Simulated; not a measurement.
input.yaml:

```yaml
crystal:
  lattice:
    - [0.0, 3.4816083199, 3.4816083199]
    - [3.4816083199, 0.0, 3.4816083199]
    - [3.4816083199, 3.4816083199, 0.0]
  atoms:
    - { symbol: Ac, position: [0.0, 0.0, 0.0] }
    - { symbol: P, position: [0.25, 0.25, 0.25] }
    - { symbol: P, position: [0.75, 0.75, 0.75] }
basis:
  ecutwfc: 600
  ecutrho_ratio: 5
kpoints:
  mp_grid: { grid: [8, 8, 8] }
hamiltonian:
  xc: pbesol
scf:
  occupations: { method: gaussian, width: 0.05 }
output:
  forces: true
  stress: true
  eigenvalues: true
```

Launched as:
```sh
dft run input.yaml --threads 4 --pin off --max-ram 4096MiB --backend cpu --events-out ev --progress --plain --runs-dir out
```

The structure was built from a prototype; whether the compound forms in it isn't claimed.

Task: What will the run give?

Result: Pressure -0.4 GPa, gap on the mesh zero (metallic) (PBEsol, scalar-relativistic).

The output:

```
Pseudopotentials: kind: paw
Pseudopotential: Ac, paw, valence charge 21, recommended cutoff 590 eV (normal), Ac.paw
Pseudopotential: P, paw, valence charge 5, recommended cutoff 420 eV (normal), P.paw
Crystal: 3 atoms, lattice volume = 84.405 Å³
Basis set: ecut = 600 eV, 2741 PW (Γ), exchange–correlation on 90×90×90 points (8 copies of the dense FFT grid, shifted against one another)
Bands: 20, of which v1, the nominal top of the filled ones, is band 16 counted from 1 (15 counted from 0)
Symmetry: 48 space group operations
Space group: Fm-3m (ITA 225), of the structure as read, at distance tolerance 4.4e-5 Å
k-points: 29 of 512
Initial density: superposition of atomic densities (chi_scale 0.1, normalization cell, long waves kept (reshape's long-wave potential 0.00 eV rms))
Initial wavefunctions: pseudopotential atomic-orbital guess
Functional: x = pbesol(κ = 0.804, μ = 0.12346), c = pbesol(β = 0.046)
```

SCF trace (energy estimate counted from the last row):
```
iteration   ΔE (eV)  density residual (eV)
        1    -0.344                9.80e-1
        2    -0.132                3.90e-1
        3  -3.7e-03                2.80e-2
        4   1.4e-03                2.22e-3
        5   3.7e-04                2.02e-4
        6   6.7e-05                1.07e-5
        7     0.000                1.51e-7
        8     0.000                6.38e-9
```

```
SCF 1 converged in 8 iterations: F = -17339.106045 eV  dr2 = 6.38e-9
SCF converged after 8 iterations
Free energy (F): -17339.106045 eV
E sigma→0 (E₀):  -17339.103823 eV
Entropy (-TS):   -0.004444 eV (-1.481 meV/atom)
Fermi energy:    8.647066 eV
--- Per-component energies (eV) ---
  E_band       = -665.650373
  E_kinetic    = 534.994570
  E_local      = -3939.784512  (includes V_loc(G=0)·N_el)
  E_nonlocal   = 703.211051
  E_hartree    = 1415.804444
  E_xc         = -733.896718
  E_vxc        = -342.776960  (∫ρ·V_xc dr)
  E_paw        = -12587.504601  (= ΣΔE_a)
  E_vpaw       = -452.905200  (= ΣTr[D̂ρ^β])
  E_aug_tail   = 0.000704  (compensation charges beyond the density's cutoff)
  E_ewald      = -2732.256541
  E_core_change = 0.330001  (= ΣΔE_core)
  E_smearing   = -0.004444  (= −TS)
--- Forces (eV/Å), atoms counted from 1 ---
  atom   1  Ac     0.00000000     0.00000000     0.00000000
  atom   2  P      0.00000000     0.00000000     0.00000000
  atom   3  P      0.00000000     0.00000000     0.00000000
--- Stress (GPa, compression-positive) ---
       -0.410427       0.000000       0.000000
        0.000000      -0.410427       0.000000
        0.000000       0.000000      -0.410427
  P = ⅓ Tr σ = -0.4104 GPa (-4.104 kbar)
```

It ran for 2 s on 4 threads of Intel(R) Xeon(R) Platinum 8259CL CPU @ 2.50GHz (Skylake/Cascade Lake) (shared host), peak memory 0.65 GiB.

Absolute energies hang on the potentials; compare differences alone.

Spin–orbit coupling, which matters for such heavy elements, is left out. The cell is a metal with an odd number of electrons, and spin polarisation wasn't tried.
